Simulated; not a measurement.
# Does relaxation matter for the field gradients of CdSe with phosphorus replacing Se?

Start: a supercell of CdSe (wurtzite type, P6_3mc) built from a structure deposited in the COD (the entry's cell lengths or inner coordinates differ somewhat from later room-temperature determinations), with all atoms left at the host's positions.

Space group P3m1 (No. 156); a = 8.6000, c = 14.0400 Å, γ = 120.00°.

```csv
site,Wyckoff,site symmetry,x,y,z
Cd1,1a,3m.,0.0000,0.0000,0.0000
Cd2,1a,3m.,0.0000,0.0000,0.5000
Cd3,3d,.m.,0.0000,0.5000,0.0000
Cd4,3d,.m.,0.0000,0.5000,0.5000
Cd9,3d,.m.,0.1667,0.8333,0.2500
Cd10,3d,.m.,0.1667,0.8333,0.7500
Cd15,1c,3m.,0.6667,0.3333,0.2500
Cd16,1c,3m.,0.6667,0.3333,0.7500
P,1a,3m.,0.0000,0.0000,0.1925
Se18,1a,3m.,0.0000,0.0000,0.6925
Se19,3d,.m.,0.0000,0.5000,0.1925
Se20,3d,.m.,0.0000,0.5000,0.6925
Se25,3d,.m.,0.1667,0.8333,0.4425
Se26,3d,.m.,0.1667,0.8333,0.9425
Se31,1c,3m.,0.6667,0.3333,0.4425
Se32,1c,3m.,0.6667,0.3333,0.9425
```

One atom of each set is listed.

All values are calculated (DFT, PBE, plane waves and PAW, scalar-relativistic, 420 eV cutoff, Γ-centred 3×3×2 k-points, Fermi–Dirac smearing 0.01 eV, cell charge -1), not measured.

The largest force at the start is 1.5 eV/Å. Relaxing the ions at fixed cell moves them by 0.222 Å at most (atom 1, Cd) and 0.079 Å rms.

```csv
site,moved (Å),first shell before,first shell after,V_zz before (10²¹ V/m²),η before
Cd1,0.222,"3 Se at 2.61 Å, 1 P at 2.70 Å","1 P at 2.47 Å, 3 Se at 2.68 Å",-2.52,0.00
Cd3,0.082,4 Se at 2.61–2.70 Å,4 Se at 2.63–2.66 Å,2.35,0.13
Cd4,0.015,4 Se at 2.61–2.70 Å,4 Se at 2.63–2.65 Å,3.57,0.12
Cd9,0.157,"3 Se at 2.61–2.70 Å, 1 P at 2.61 Å","1 P at 2.46 Å, 3 Se at 2.66–2.69 Å",5.69,0.99
Cd10,0.036,4 Se at 2.61–2.70 Å,4 Se at 2.62–2.64 Å,2.06,0.01
Cd16,0.097,4 Se at 2.61–2.70 Å,4 Se at 2.62–2.64 Å,2.68,0.00
P,0.015,4 Cd at 2.61–2.70 Å,4 Cd at 2.46–2.47 Å,-0.007,0.00
Se18,0.050,4 Cd at 2.61–2.70 Å,4 Cd at 2.64–2.66 Å,-2.34,0.00
Se19,0.046,4 Cd at 2.61–2.70 Å,4 Cd at 2.63–2.66 Å,-3.33,0.32
Se20,0.044,4 Cd at 2.61–2.70 Å,4 Cd at 2.64–2.65 Å,-2.45,0.12
Se25,0.043,4 Cd at 2.61–2.70 Å,4 Cd at 2.63–2.69 Å,-4.38,0.12
Se26,0.048,4 Cd at 2.61–2.70 Å,4 Cd at 2.62–2.68 Å,-2.53,0.37
Se32,0.019,4 Cd at 2.61–2.70 Å,4 Cd at 2.62–2.66 Å,-0.96,0.00
```

Task: What are V_zz and η after the relaxation?

Result: 

| site | V_zz after | η after | change of V_zz |
| --- | --- | --- | --- |
| Cd1 | -10.57 | 0.00 | -8.05 |
| Cd3 | -1.55 | 0.99 | -3.90 |
| Cd4 | 1.20 | 0.17 | -2.37 |
| Cd9 | -10.42 | 0.15 | – |
| Cd10 | -0.84 | 0.10 | -2.90 |
| Cd16 | -1.55 | 0.00 | -4.23 |
| P | 0.63 | 0.00 | +0.63 |
| Se18 | -0.77 | 0.00 | +1.57 |
| Se19 | 2.59 | 0.96 | – |
| Se20 | 0.25 | 0.19 | – |
| Se25 | -2.96 | 0.20 | +1.42 |
| Se26 | -2.72 | 0.89 | -0.19 |
| Se32 | 1.95 | 0.00 | +2.91 |

The largest change of V_zz along a kept axis is on Cd1, from -2.52 to -10.57. On Se26, Cd3 V_xx and V_yy change places (or their axes turn by over 50°), so the two values of η hide a larger change. V_zz changes sign on Cd16 (same axis), Cd3 (axis turned by 15°), Cd10 (same axis), Se32 (same axis). On Cd9, Se19, Se20 the largest principal value lies along another axis in the second run, so the two V_zz can't be compared directly. The table leaves out 3 of the 16 sites, with |V_zz| up to 4.27; their tensors move by 1.82 at most along any direction. The statements above cover all sites. The electronic state changes along with the positions (a gap opens), so the changes aren't those of geometry alone. The host's own positions weren't relaxed first, so part of the change far from the defect can be the host's relaxation.

The defect repeats with the cell of 32 atoms, so it feels its images: sites between two images don't show the values beside a lone defect, and zeros or small values of η there can come from the images' arrangement. Cd and Se carry a gradient in the pure host already, so the values there aren't the defect's effect alone. A uniform background compensates the cell's charge. Without spin–orbit coupling (the program notes it for Cd) the gradients can shift by some per cent, and by up to a factor of two, as the program warns.
Before: The run isn't spin-polarised, and a state with spin may lie lower. The defect cell has no gap above 0.1 eV on its mesh, so the values can hang on the smearing and the k-mesh. The neighbours have not yet relaxed around the defect (largest force 1.5 eV/Å), so a real crystal will differ.
After: The relaxation keeps the site symmetry 3m of the start, so the impurity can move only along its axis; a start off the site could end lower. With a gap of 0.4 eV on this mesh, small gradients can still move by 0.1 × 10²¹ V/m² or more as the k-mesh gets denser.

Of two timed runs behind this (inputs of 32 atoms), the shorter took 96 s of wall time and the longer 4.2 min, on 4 threads of Arm Neoverse V2. Launch command: `dft run input.yaml --threads 4 --pin off --max-ram 8192MiB --backend cpu --events-out ev --progress --plain --runs-dir out`. The machines were shared, so the times are rough. The program was a development build.
